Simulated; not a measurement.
**CmSb (rocksalt structure)**

The computed numbers are results of PBE with spin–orbit coupling (two-component spinors) in a plane-wave PAW code at 420 eV, 10×10×10 k-mesh, Gaussian smearing of 0.05 eV; PAW files: the program's generated set soft_2.

```
Cm Sb
1.0
     0.00000    3.13986    3.13986
     3.13986    0.00000    3.13986
     3.13986    3.13986    0.00000
Cm Sb
1 1
Direct
  0.50000 0.50000 0.50000
  0.00000 0.00000 0.00000
```

The cell was built from a prototype; rock salt is the usual structure of such lanthanide and actinide compounds.

Magnetic state: ferromagnetic, site spin moments Cm 5.85 μB, along [001] (Cartesian), which lowers the symmetry.

Task: Which orbitals carry the states at the Fermi level, and how many states are there?

Result: Within 0.1 eV of it: Cm 6d 48 %, Sb 5p 30 %, Cm 5f 20 % (shares among the projected shells). The Fermi level sits on a steep edge: the density of states is 0.2, 0.4 and 0.6 states/eV per cell at −0.1, 0 and +0.1 eV.

Density of states (tetrahedra, averaged over 0.4 eV; states/eV per cell of 2 atoms; energy in eV from the Fermi level; projections on Löwdin-orthogonalised atomic orbitals, summed over sites):

```csv
E,total,Cm 6d,Cm 5f j=7/2,Cm 5f j=5/2,Sb 5p,Cm 7s
-4.85,0.0,0.0,0.0,0.0,0.0,0.0
-4.45,0.2,0.1,0.0,0.0,0.1,0.0
-4.05,0.9,0.2,0.0,0.1,0.4,0.1
-3.65,3.6,0.3,0.3,2.1,0.7,0.2
-3.25,7.2,0.2,1.5,4.5,0.7,0.2
-2.85,5.1,0.2,1.9,2.0,0.8,0.1
-2.45,4.9,0.3,3.1,0.7,0.7,0.0
-2.05,3.4,0.9,0.7,0.1,1.6,0.0
-1.65,3.9,1.3,0.2,0.1,2.1,0.0
-1.25,2.0,0.6,0.2,0.1,1.0,0.0
-0.85,0.9,0.3,0.1,0.1,0.4,0.0
-0.45,0.4,0.1,0.0,0.0,0.2,0.0
-0.05,0.3,0.2,0.0,0.0,0.1,0.0
0.35,4.9,0.6,1.7,2.4,0.1,0.0
0.75,5.7,0.5,3.3,1.7,0.1,0.0
1.15,6.6,0.7,4.9,0.8,0.2,0.0
1.55,2.2,0.7,1.2,0.1,0.1,0.1
1.95,1.6,0.9,0.3,0.0,0.1,0.1
2.35,2.0,1.3,0.1,0.0,0.2,0.2
2.75,2.6,1.8,0.1,0.0,0.2,0.3
3.15,2.8,2.0,0.1,0.0,0.2,0.4
3.55,2.1,1.3,0.0,0.0,0.2,0.3
3.95,2.8,1.8,0.0,0.0,0.3,0.3
4.35,2.5,1.5,0.0,0.0,0.3,0.2
4.75,1.9,0.9,0.0,0.0,0.3,0.1
5.15,1.8,0.9,0.0,0.0,0.3,0.1
5.55,2.1,1.0,0.0,0.0,0.3,0.1
5.95,1.7,0.6,0.0,0.0,0.3,0.1
```

Formal charges Cm³⁺, Sb³⁻ leave Cm³⁺ with an open 5f⁷ shell. The run still finds no gap: within 0.1 eV of the Fermi level the projected states are 48 % Cm 6d, 30 % Sb 5p, 20 % Cm 5f.

Of the 7.15 f electrons on Cm, 3.91 have j = 5/2 and 3.24 have j = 7/2, a share of 55 % in j = 5/2. Without spin–orbit coupling the share would be 6/14 = 43 %, in the jj limit 84 %, so the shell stands 29 % of the way to jj coupling; exchange, which aligns spins across both levels, holds it back.

Hund's first rule gives Cm³⁺ with 7 f electrons 7 unpaired spins, a spin moment of 7 μB; the run has 5.85 μB on Cm (Gaussian weights of 0.5 Å) and 7.15 f electrons on orthogonalised orbitals. The shortfall comes from mixing of f with neighbours' states, from spin–orbit coupling, which mixes the spin channels, and from the narrow weights.

Without a U the 5f levels of Cm lie too near the Fermi level, so their share of the states there, and what hangs on it, is overstated. Site moments are of spin, integrated over Gaussian weights of 0.5 Å, which gives about a tenth less on f atoms than spheres do. Only parallel moments were tried, so the real magnetic order may be another.

The state of the open shells isn't shown to be the lowest.

On the Cm 5f shell the spin moment is 6.46 μB and the orbital moment 0.25 μB, parallel to it, 6.71 μB net (projected on atomic orbitals, along the moments' axis).

Time and hardware: the run behind this (2 atoms in its input, 3 SCF iterations) took 2.1 min on 4 threads of Arm Neoverse V1. The command was `dft run input.yaml --threads 4 --pin off --max-ram 6144MiB --backend cpu --events-out ev --progress --plain --runs-dir out`. The host was shared with other jobs. The program was a development build.
